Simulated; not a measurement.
A starting guess for SiB2Mo2:

```yaml
crystal:
  lattice:
    - [1.50340, -5.68370, 0.00000]
    - [1.50340, 5.68370, 0.00000]
    - [0.00000, 0.00000, 2.97800]
  atoms:
    - { symbol: Si, position: [0.00000, 0.00000, 0.00000] }
    - { symbol: Mo, position: [0.35307, 0.64693, 0.50000] }
    - { symbol: Mo, position: [0.64693, 0.35307, 0.50000] }
    - { symbol: B, position: [0.20579, 0.79421, 0.00000] }
    - { symbol: B, position: [0.79421, 0.20579, 0.00000] }
```

Question: What pressure and largest force component does PBEsol (plane waves, PAW) find here?

Answer: 18.9 GPa and 3.47 eV/Å.

Question: Cell and atoms are relaxed under the start's symmetry. What changes?

Answer: The volume grows by 3.2 % and the energy changes by -117 meV/atom; space group Cmmm. Structure at the end of this first relaxation, on a coarse k-mesh:
```yaml
crystal:
  lattice:
    - [1.52486, -5.53179, 0.00000]
    - [1.52486, 5.53179, 0.00000]
    - [0.00000, 0.00000, 3.11420]
  atoms:
    - { symbol: Si, position: [0.00000, 0.00000, 0.00000] }
    - { symbol: Mo, position: [0.36335, 0.63665, 0.50000] }
    - { symbol: Mo, position: [0.63665, 0.36335, 0.50000] }
    - { symbol: B, position: [0.20693, 0.79307, 0.00000] }
    - { symbol: B, position: [0.79307, 0.20693, 0.00000] }
```

The start of the workflow was typed in or built on a structure type; neither database checked (COD, Materials Project) lists it. Whether it is the stable phase at ambient conditions was not checked. The cell was relaxed with PBEsol under the symmetry of its start; whether a distortion lowers the energy is not shown. The run is not spin-polarised.

Potentials: the earlier of the program's two PAW sets. The files were generated under PBE; for other functionals the program regenerates the frozen cores, and for LDA and PBEsol the local potential too.
